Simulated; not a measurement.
Starting cell, Ca$_{3}$BiN (anti-perovskite):

```yaml
crystal:
  lattice:
    - [4.88522, 0.00000, 0.00000]
    - [0.00000, 4.88522, 0.00000]
    - [0.00000, 0.00000, 4.88522]
  atoms:
    - { symbol: Ca, position: [0.50000, 0.00000, 0.50000] }
    - { symbol: Ca, position: [0.00000, 0.50000, 0.50000] }
    - { symbol: Ca, position: [0.50000, 0.50000, 0.00000] }
    - { symbol: Bi, position: [0.00000, 0.00000, 0.00000] }
    - { symbol: N, position: [0.50000, 0.50000, 0.50000] }
```

In each cell atom 5 (N, nearest neighbour Ca at 2.443 Å; its periodic images, 4.9 Å or more away, move with it) moves by s·(1.000, 0.000, 0.000) (along Cartesian x), the rest being held.

Level of theory: r2SCAN (plane waves to 500 eV, PAW, scalar-relativistic). k mesh 6×6×6 (Γ-centred), Fermi-Dirac smearing 0.05 eV. E stands for the smeared free energy. Ca3BiN was relaxed with its symmetry unable to fall. Spin-orbit coupling is left out, though Bi is heavy. ΔE is measured from the undisplaced structure.

| s (Å) | ΔE (meV/cell) |
|---|---|
| -0.490 | withheld |
| -0.392 | 465 |
| -0.294 | 232 |
| -0.196 | 94 |
| -0.098 | 22 |
| 0.000 | 0 |
| 0.098 | 22 |
| 0.196 | 94 |
| 0.294 | 232 |
| 0.392 | 465 |
| 0.490 | withheld |

**Question.** Fit an even polynomial form (powers 2, 4) to the given rows and predict ΔE at s = 0.490.

**Answer.** Least squares on the 9 given rows: ΔE = (2248)·s² + (5064)·s⁴, in meV/cell with s in Å; root-mean-square residual 0.1 meV/cell. At 0.490 the fit gives 832 meV/cell; the calculation gives 834 meV/cell, so the extrapolation is off by -2 (-0.2 %). The quadratic term alone would give 540 meV/cell.

(A displaced cell: forces are minus the slopes of the energy, force constants its curvatures, and phonons follow from these.)
